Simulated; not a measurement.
The relaxed structure here is a generated cell of NiSb: the first start was made by placing the elements on the sites of a structure type, and the end was not matched to a known phase here, so it may be hypothetical.

A relaxed cell of NiSb (P6/mmm (No. 191)), relaxed on a k-mesh at least as fine as the one used below. All values below come from PBEsol (plane waves to 420 eV, PAW, scalar-relativistic). Γ-centred k-mesh 7×4×8 on the run's cell (coarser than for final values), Fermi–Dirac smearing 0.05 eV.

```
CELL_PARAMETERS angstrom
      5.39510     0.00000     0.00000
     -5.39510     9.34458     0.00000
      0.00000     0.00000     4.10247
ATOMIC_POSITIONS crystal
  Ni 0.50000 0.00000 0.00000
  Ni 0.50000 0.50000 0.00000
  Ni 0.50000 0.25000 0.00000
  Ni 0.50000 0.75000 0.00000
  Ni 0.00000 0.25000 0.00000
  Ni 0.00000 0.75000 0.00000
  Sb 0.00000 0.00000 0.00000
  Sb 0.00000 0.50000 0.00000
  Sb 0.33333 0.33333 0.50000
  Sb 0.33333 0.83333 0.50000
  Sb 0.66667 0.16667 0.50000
  Sb 0.66667 0.66667 0.50000
```

The atoms are displaced by (Å):

| atom | ux | uy | uz |
|---|---|---|---|
| Ni1 | 0.078 | -0.008 | -0.062 |
| Ni2 | -0.016 | -0.006 | -0.050 |
| Ni3 | -0.070 | -0.012 | 0.042 |
| Ni4 | -0.145 | -0.128 | -0.002 |
| Ni5 | 0.002 | -0.108 | 0.023 |
| Ni6 | -0.073 | 0.039 | 0.020 |
| Sb7 | -0.019 | -0.030 | 0.099 |
| Sb8 | 0.003 | -0.002 | -0.060 |
| Sb9 | 0.088 | 0.080 | -0.006 |
| Sb10 | -0.036 | -0.008 | -0.052 |
| Sb11 | 0.006 | 0.089 | 0.049 |
| Sb12 | 0.012 | 0.110 | -0.046 |

Question: What forces (eV/Å) and pressure result?

Answer: 
| atom | Fx | Fy | Fz |
|---|---|---|---|
| Ni1 | -0.26 | -0.05 | 0.07 |
| Ni2 | 0.07 | 0.28 | 0.10 |
| Ni3 | 0.39 | -0.14 | -0.08 |
| Ni4 | 0.41 | 0.25 | -0.26 |
| Ni5 | 0.24 | 0.55 | 0.14 |
| Ni6 | 0.14 | 0.13 | -0.46 |
| Sb7 | 0.10 | 0.21 | -0.09 |
| Sb8 | -0.18 | -0.33 | 0.02 |
| Sb9 | -0.71 | -0.22 | 0.07 |
| Sb10 | 0.25 | 0.39 | 0.48 |
| Sb11 | 0.08 | -0.46 | -0.45 |
| Sb12 | -0.53 | -0.59 | 0.48 |

Pressure +0.9 GPa.

No spin polarisation in the result: the starting moments vanished. The relaxed primitive cell holds an odd number of electrons. A magnetic state may lie lower.

The run that gave the undisplaced cell could not lose the symmetry of its start; a randomly shaken copy of 12 atoms returns to this structure.
